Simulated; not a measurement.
Starting cell, ZrN (rock salt):

```yaml
crystal:
  lattice:
    - [0.00000, 2.29307, 2.29307]
    - [2.29307, 0.00000, 2.29307]
    - [2.29307, 2.29307, 0.00000]
  atoms:
    - { symbol: N, position: [0.00000, 0.00000, 0.00000] }
    - { symbol: Zr, position: [0.50000, 0.50000, 0.50000] }
```

In each cell atom 1 (N, nearest neighbour Zr at 2.293 Å; its periodic images, 3.2 Å or more away, move with it) moves by s·(0.707, 0.707, 0.000) (along Cartesian [110]), the rest being held.

Method: r2SCAN (plane waves to 500 eV, PAW, scalar-relativistic). k mesh 14×14×14 (Γ-centred), Fermi-Dirac smearing 0.05 eV. Energies are smeared free energies. With partly filled bands, energies and forces of such displacements shift with the k mesh and the smearing. ZrN is run without spin polarisation. ZrN was relaxed with its symmetry unable to fall. The zero of ΔE is the undisplaced structure.

Task: Estimate the ΔE (meV/cell) for s (Å) = -0.184, -0.092, 0.092, 0.138, 0.184.

Result: 
```json
[
 {"s (Å)": "-0.184", "ΔE (meV/cell)": "176"},
 {"s (Å)": "-0.092", "ΔE (meV/cell)": "45"},
 {"s (Å)": "0.092", "ΔE (meV/cell)": "45"},
 {"s (Å)": "0.138", "ΔE (meV/cell)": "99"},
 {"s (Å)": "0.184", "ΔE (meV/cell)": "176"}
]
```

(A displaced cell: forces are minus the slopes of the energy, force constants its curvatures, and phonons follow from these.)
